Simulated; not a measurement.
The relaxed structure here is a generated cell of Al2Au: the first start was made by placing the elements on the sites of a structure type, and the end was not matched to a known phase here, so it may be hypothetical.

One starting cell of Al2Au (a generated cell, Al2Au built in the MoSi2 structure type) was relaxed twice with the program (plane waves, PAW, scalar-relativistic): with PBEsol at 420 eV and with PBE at 420 eV. The PBEsol result:

```
Al2Au
1.0
   -1.80806     1.80806     3.83317
    1.80806    -1.80806     3.83317
    1.80806     1.80806    -3.83317
Au Al
1 2
Direct
  0.00000   0.00000   0.00000
  0.33574   0.33574   0.00000
  0.66426   0.66426   0.00000
```

```
quantity                          PBEsol     PBE
--------------------------------  ------  ------
space group                       I4/mmm  I4/mmm
volume (Å³/atom)                   16.71   17.32
a (Å)                              3.616   3.669
c (Å)                              7.666   7.719
gap (eV, no spin-orbit coupling)    0.00    0.00
```

Both levels end in the same structure; PBE's volume is 3.6 % larger. Neither column is exact.

No spin polarisation in the result.

The run could not lose the symmetry of its start, so the end can be a saddle point.

The program is an electronic-structure code.
